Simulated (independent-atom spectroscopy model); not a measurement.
Model calculation of the refractive index n = 1 − δ + i β from Henke atomic scattering factors, independent atoms; the tables cover 30 eV to 30 keV.

The intended calculation: CeAs₂Rh₂, density 9.035 g/cm³, photon energy 6403.8 eV.

**Question.** This was typed. What does the program do?

```yaml
formula: Ce2As2Rh
density: 9.035   # g/cm3
photon_energy: 6403.8   # eV
```

**Answer.** It runs and returns δ = 3.600e-05, β = 5.767e-06. The atom counts were typed in reverse order, Ce₂As₂Rh for CeAs₂Rh₂. The sound input gives δ = 3.783e-05 and β = 4.874e-06.
